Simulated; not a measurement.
A starting guess for OsC:

```xyz
2
Lattice="2.7460 0.0000 0.0000 0.0000 2.7460 0.0000 0.0000 0.0000 2.7460" Properties=species:S:1:pos:R:3 pbc="T T T"
Os     0.0000     0.0000     0.0000
C      1.3730     1.3730     1.3730
```

Task: What pressure does plane-wave PAW PBE find here?

Result: -21.2 GPa.

Task: Cell and atoms are relaxed under the start's symmetry. What changes?

Result: The volume shrinks by 6.0 % and the energy changes by -44 meV/atom; space group Pm-3m. Structure at the end of this first relaxation, on a coarse k-mesh:
```xyz
2
Lattice="2.6895 0.0000 0.0000 0.0000 2.6895 0.0000 0.0000 0.0000 2.6895" Properties=species:S:1:pos:R:3 pbc="T T T"
Os     0.0000     0.0000     0.0000
C      1.3447     1.3447     1.3447
```

A made-up cell: these elements were put on the sites of a structure type; neither database checked (COD, Materials Project) lists it. Whether it is the stable phase at ambient conditions was not checked. The PBE relaxation kept the symmetry of its start; whether a distortion lowers the energy is not shown. The run is not spin-polarised. Scalar-relativistic: spin–orbit coupling is off unless named, which matters more the heavier the elements.

Potentials: the later of the program's two PAW sets.
